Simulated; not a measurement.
Relaxed-ion elastic tensor of CdSe (rock salt, Fm-3m) in GPa (Voigt order), DFT-PBE with PAW potentials; density 6.73 g/cm³, 23.60 Å³ per atom.

```json
[
 {"": "1", "1": "103", "2": "38.8", "3": "38.8", "4": "0.0", "5": "0.0", "6": "0.0"},
 {"": "2", "1": "38.8", "2": "103", "3": "38.8", "4": "0.0", "5": "0.0", "6": "0.0"},
 {"": "3", "1": "38.8", "2": "38.8", "3": "103", "4": "0.0", "5": "0.0", "6": "0.0"},
 {"": "4", "1": "0.0", "2": "0.0", "3": "0.0", "4": "25.3", "5": "0.0", "6": "0.0"},
 {"": "5", "1": "0.0", "2": "0.0", "3": "0.0", "4": "0.0", "5": "25.3", "6": "0.0"},
 {"": "6", "1": "0.0", "2": "0.0", "3": "0.0", "4": "0.0", "5": "0.0", "6": "25.3"}
]
```

Task: Is the crystal mechanically stable?

Result: Yes: the smallest eigenvalue of C is 25.3 GPa.

Task: Work out the Voigt, Reuss and Hill averages.

Result: K_V = 60.1, K_R = 60.1, K_H = 60.1; G_V = 28.0, G_R = 27.6, G_H = 27.8 GPa.

Task: Give Young's modulus, Poisson's ratio, Pugh's ratio and the universal anisotropy index.

Result: E = 9KG/(3K + G) = 72.2 GPa; ν = 0.30; K/G = 2.16 (ductile by the Pugh limit of 1.75); A_U = 5G_V/G_R + K_V/K_R − 6 = 0.07.

Task: Estimate the sound speeds and the Debye temperature.

Result: v_l = √((K + 4G/3)/ρ) = 3800 m/s, v_t = √(G/ρ) = 2030 m/s, mean 2270 m/s; Θ = (h/k)(3n/4πV)^(1/3) v_m = 235 K.

Task: Give the Zener ratio and Young's modulus along [100], [110] and [111].

Result: A = 2C44/(C11 − C12) = 0.79; 1/E = S11 − 2(S11 − S12 − S44/2)Γ with Γ = 0, 1/4, 1/3 gives 81.5, 69.7, 66.5 GPa.

This is a known high-pressure phase of the composition, computed here at zero pressure and temperature. The PBE relaxation kept the symmetry of its start; of distortions, only those at the zone centre were tested. As this level gives no gap, shear constants depend on the k-mesh and smearing (Fermi–Dirac, 0.1 eV here).

Potentials: the later of the program's two PAW sets.
